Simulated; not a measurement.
YN (rock salt): values from a third-order Birch-Murnaghan fit to a volume scan beside measured ones. Computed values: PBE (plane waves to 420 eV, PAW, scalar-relativistic). The relaxation of YN began in P3_121 and ended in this group. YN is run without spin polarisation. YN was relaxed with its symmetry unable to fall.

```json
[
 {"quantity": "Lattice constant a (Å)", "reference": "4.877", "kind": "measured, room temperature or unstated"}
]
```

References as given in: G. Soto, M.G. Moreno-Armenta, A. Reyes-Serrato, Computational Materials Science (2007), arXiv:cond-mat/0703568. Values not taken to low temperature hold thermal and zero-point shifts that a static calculation lacks, and these shifts usually make the measured lattice constant slightly larger than a static one.

**Question.** Estimate the PBE values and the sign and size of each difference.

**Answer.** 
| quantity | PBE | difference |
|---|---|---|
| Lattice constant a (Å) | 4.906 | +0.6 % |



(A scan under strain: stresses follow from slopes of the energy per volume, elastic moduli from its curvatures.)
